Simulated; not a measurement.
According to PBEsol in a plane-wave PAW code, C in the hexagonal phase (P6_3/mmc; C on 4e, C on 4f) relaxes to a = 2.505 Å, c = 8.265 Å. C on 4e has 4 nearest neighbours from 1.54 Å (tetrahedral); C on 4f has 4 nearest neighbours from 1.54 Å (tetrahedral).

It is gapped at this level: 4.44 eV (indirect). The valence maximum lies at Γ and the conduction minimum on the Γ–M line, 83 % of the way from Γ (6 equivalent valleys). The screened hybrid HSE06 puts the gap at 5.73 eV. Electrons at the band edge weigh 0.20, 1.8, 1.8 mₑ (principal values).

The bulk modulus is 450 GPa. The relaxed-ion elastic constants in GPa are C11 = 1200, C12 = 108, C13 = 41.8, C33 = 1280, C44 = 480. The elastic constants imply a Debye temperature near 2230 K. Perturbation theory gives ε∞ = 5.78 (xx = yy), 6.00 (zz).

The workflow started from a Materials Project entry (that database holds measured and hypothetical structures alike). Its sites differ from those of the usual phase in this space group: another stacking or structure type. The PBEsol relaxation kept the symmetry of its start; its stability against distortions is not shown here.

Potentials: the later of the program's two PAW sets.
